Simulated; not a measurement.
A relaxed cell of Ga2Pt is given with its symmetry left out. The cell was found from a structure generator's guess, not taken from experiment.

Theory: DFT PBE, scalar-relativistic, plane waves, PAW. Cutoff 420 eV, Γ-centred mesh, Gaussian smearing, no spin polarisation.

```
Ga Pt
1.0
     4.17486    0.00000    0.00000
     0.00000    4.17486    0.00000
     0.00000    0.00000    3.20640
Ga Pt
2 1
Direct
  0.00000 0.50000 0.50000
  0.50000 0.00000 0.50000
  0.50000 0.50000 0.00000
```

Energies over the elements count from the elements' standard structures at the same level, with no fitted energy shifts.

(1) Find its symmetry and describe it.

(2) What is its formation energy per atom?

(3) Is it a metal?

Answers

(1) P4/mmm (No. 123). Conventional cell: a = 4.175 Å, c = 3.206 Å. Ga is surrounded by 4 Pt at 2.63 Å, 4 Ga at 2.95 Å and 2 Ga at 3.21 Å; Pt has 8 Ga at 2.63 Å and 2 Pt at 3.21 Å.

(2) −0.30 eV/atom.

(3) Yes, bands cross the Fermi level on the 12×12×14 mesh.

The last run used a 12×12×14 mesh (in the run's order of axes) for its 3-atom cell and Gaussian smearing of 0.10 eV. These runs have no spin–orbit coupling, which can matter for Pt. Symmetry constrained the relaxation, so the result can be a saddle point. Another cell of Ga2Pt relaxed alike, in Fm-3m (a cell as deposited in COD), lies 275 meV/atom lower, so this cell isn't the stable form at this level.

Wall time of the runs with 3 atoms in the input, where recorded: PBE single point, 4.2 s; PBE cell relaxation (4 runs), 16 s to 2.6 min each. They ran on one thread of Intel Xeon Platinum 8375C (Ice Lake). The times give a sense of scale, and aren't a controlled comparison. The hosts were shared, and the program was a development build.
